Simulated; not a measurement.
According to the unnamed program at the r²SCAN level (PAW), Cs₂O₂ in the orthorhombic phase (Immm; Cs on 4i, O on 4g) relaxes to a = 4.314 Å, b = 6.460 Å, c = 7.548 Å. Against the elements it lies at -1.12 eV/atom, with no fitted shifts.

The Kohn–Sham gap is 2.13 eV (indirect). Electrons at the band edge weigh 0.52, 0.57, 0.69 mₑ (principal values). The hole mass is 1.3, 1.6, 2.8 mₑ (principal values).

The bulk modulus is 24.4 GPa. Bader charges are Cs +0.81, O -0.81 e.

The first step of the workflow began from a Materials Project structure, measured or hypothetical; the Crystallography Open Database copy checked does not list it. Its standing as an ambient phase is unchecked. The r²SCAN relaxation kept the symmetry of its start; whether a distortion lowers the energy is not shown. The references are the lowest solids computed at this level, not always the standard phases (solids in place of the gases). Spin–orbit coupling is left out wherever it is not named.

Potentials: the later of the program's two PAW sets.
